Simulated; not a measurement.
AcO, relaxed from a CuPt-type start to space group Fm-3m (read at 0.02 Å)

Computed with an electronic-structure code (plane waves, PAW, 600 eV cutoff): PBEsol, scalar-relativistic, no spin polarisation, Γ-centred 10×10×10 mesh, 0.05 eV Gaussian smearing; PAW files: the program's generated set soft_2.

```
CELL_PARAMETERS angstrom
1.87718 1.08379 3.06512
-1.87718 1.08379 3.06512
0.00000 -2.16758 3.06512
ATOMIC_POSITIONS crystal
Ac 0.50000 0.50000 0.50000
O 0.00000 0.00000 0.00000
```

The cell came from substitution into a structure type; whether the compound takes it is for experiment to say.

The cell is relaxed to zero pressure at this level.

The cell has space group Fm-3m (read at 0.01 Å). In it the stress is -0.03, -0.03, -0.02, 0.00, 0.00, 0.00 GPa and the largest force component 0.000 eV/Å. Each change below starts from this cell, without further relaxation. Stress is in GPa, positive in compression, in the order xx, yy, zz, yz, xz, xy; energies are counted from the cell above and are free energies with the smearing's entropy, which match forces and stress in a metal.

Q: What happens when atom 2 (O) is moved by 0.05 Å along z?

A: The energy changes by 6.4 meV per cell, and the force on it along the shift is -0.255 eV/Å (−F/u = 5.11 eV/Å²). Stress: 0.08, 0.08, 0.04, 0.00, 0.00, 0.00.
```
atom  Fx (eV/Å)     Fy      Fz
 Ac1      0.000  0.000   0.255
  O2      0.000  0.000  -0.255
```
In a harmonic crystal the energy would rise by −½F·u = ½ × 5.11 × 0.05² eV = 6.4 meV, which matches.

Q: What stress follows from an engineering strain of 2 % in xx, atoms carried along?

A: -3.60, -1.53, -1.81, 0.40, 0.00, 0.00 GPa; the energy changes by 8.9 meV per cell.
The change of the stress over the strain gives a clamped-atom stiffness of about 178 GPa for this component, a secant value that lies under the elastic constant in tension and over it in compression, by several per cent for each per cent of strain.
In a harmonic crystal the energy would rise by V(½Cε² − σ₀ε), with σ₀ the stress of the unstrained cell, = 8.5 meV, close to the run's value; the rest has the sign of the anharmonic part, which a secant stiffness overstates.

 Spin–orbit coupling, which matters for such heavy elements, is left out. The cell is a metal with an odd number of electrons, and spin polarisation wasn't tried.

Run times: 3 timed runs behind this (PBEsol single point; inputs of 2 atoms) took 7 to 13 s of wall time each, on 4 threads (processor not recorded). The program was a development build.
